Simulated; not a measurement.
Given:

InMo2C:
Space group P6₃/mmc (No. 194); a = 3.091 Å, b = 3.091 Å, c = 13.874 Å, α = 90.00°, β = 90.00°, γ = 120.00°

| atom | site | symmetry | x | y | z |
|---|---|---|---|---|---|
| In | 2d | -6m2 | 0.6667 | 0.3333 | 0.2500 |
| Mo | 4f | 3m. | 0.3333 | 0.6667 | 0.0806 |
| C | 2a | -3m. | 0.0000 | 0.0000 | 0.0000 |

This is the PBEsol-relaxed structure.

All from DFT-PBEsol with PAW potentials, unless another level is named. Estimate the electronic character.

metallic (no gap).

And the formation energy from the elements (no fitted shifts)?

-0.064 eV/atom.

What about the density of states at the Fermi level?

0.63 states/eV per atom (mean over ±0.08 eV).

Space group P6_3/mmc. The start of the workflow was typed in or built on a structure type; neither database checked (COD, Materials Project) lists it. Its standing as an ambient phase is unchecked. The cell was relaxed with PBEsol under the symmetry of its start; whether a distortion lowers the energy is not shown. The run is not spin-polarised. The references are the lowest solids computed at this level, not always the standard phases. Spin–orbit coupling is left out wherever it is not named.

Potentials: the earlier of the program's two PAW sets. The files were generated under PBE; for other functionals the program regenerates the frozen cores, and for LDA and PBEsol the local potential too.
